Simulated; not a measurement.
The relaxed structure here is a generated cell of Be: the first start was made by placing the elements on the sites of a structure type, and the end was not matched to a known phase here, so it may be hypothetical. Known forms of Be include space group No. 194.

A relaxed structure of Be. Space group R-3c (No. 167). Method: PBEsol (plane waves to 420 eV, PAW, scalar-relativistic).

```cif
data_Be8
_chemical_formula_sum 'Be8'
_space_group_name_H-M_alt 'P 1'
_space_group_IT_number 1
_cell_length_a 4.03934
_cell_length_b 4.03934
_cell_length_c 4.03934
_cell_angle_alpha 95.524
_cell_angle_beta 95.524
_cell_angle_gamma 95.524
loop_
_space_group_symop_operation_xyz
  'x, y, z'
loop_
_atom_site_label
_atom_site_type_symbol
_atom_site_fract_x
_atom_site_fract_y
_atom_site_fract_z
_atom_site_occupancy
Be1 Be 0.55547 0.25000 0.94453 1
Be2 Be 0.44453 0.75000 0.05547 1
Be3 Be 0.05547 0.44453 0.75000 1
Be4 Be 0.94453 0.55547 0.25000 1
Be5 Be 0.75000 0.05547 0.44453 1
Be6 Be 0.25000 0.94453 0.55547 1
Be7 Be 0.50000 0.50000 0.50000 1
Be8 Be 0.00000 0.00000 0.00000 1
```

For Be, the volume per atom comes out as 8.12 Å³ and the band gap is zero (metallic). The density of states at the Fermi level is about 0.081 states/eV/atom (0.05 eV Fermi–Dirac broadening, 12×12×12 k-mesh), the shortest distances is Be–Be 2.12 Å and the k-mesh is 12×12×12.

Band energies at high-symmetry points (eV from the Fermi level; labels of this space group; no spin-orbit coupling), from −5 eV up to 4.8 eV:

```csv
point,energies
Γ,-3.79 -3.38 -3.38 -3.11 0.38 0.38 0.78 0.78 4.58
L,-3.72 -3.72 -2.97 -2.97 -2.47 -2.47 0.86 0.86 4.25 4.25
T,-4.59 -4.59
P0,-4.78 -2.27
P2,-4.78 -2.27
F,-3.45 -2.03 -1.48 -1.09 0.74 1.62 2.09 3.99
```

No spin polarisation in the result.

It was reached from a disturbed copy of a Pm-3n (No. 223) cell, against which it lies -0.06 eV/atom.
